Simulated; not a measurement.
TiN (rock salt), conventional cell a = 4.2470 Å, b = 4.2470 Å, c = 4.2470 Å, α = 90.00°, β = 90.00°, γ = 90.00°. The calculation uses the primitive cell of 2 atoms, to which meshes and values per cell refer.

E(V) scan at fixed shape, V₀ the volume above. Symmetry pins the atoms to their sites.

Computed with PBE (plane waves to 420 eV, PAW, scalar-relativistic). k mesh 19×19×19 (Γ-centred), Fermi-Dirac smearing 0.05 eV. Energies are smeared free energies. The relaxation of TiN began in Pnma and ended in this group. TiN is run without spin polarisation. TiN was relaxed with its symmetry unable to fall. The zero of ΔE is the relaxed starting cell. The last digit holds for this mesh only.

```
V (Å³/atom)  ΔE (meV/atom)
-----------  -------------
8.043                286.6
8.426                148.7
8.809                 61.2
9.192                 14.2
9.575                  0.0
9.958                 12.4
10.341                46.3
10.724                97.6
11.107               163.0
```

What is the fitted pressure derivative B₀′?

4.2.

What bulk modulus B₀ follows from a third-order Birch-Murnaghan fit?

276 GPa. Check by three points about V = 9.575 Å³/atom, step 0.766: d²E/dV² ≈ (61 − 2·0 + 46) meV / 0.766² = 0.182 eV/Å⁶, and V·d²E/dV² × 160.2 = 280 GPa.

(A scan under strain: stresses follow from slopes of the energy per volume, elastic moduli from its curvatures.)
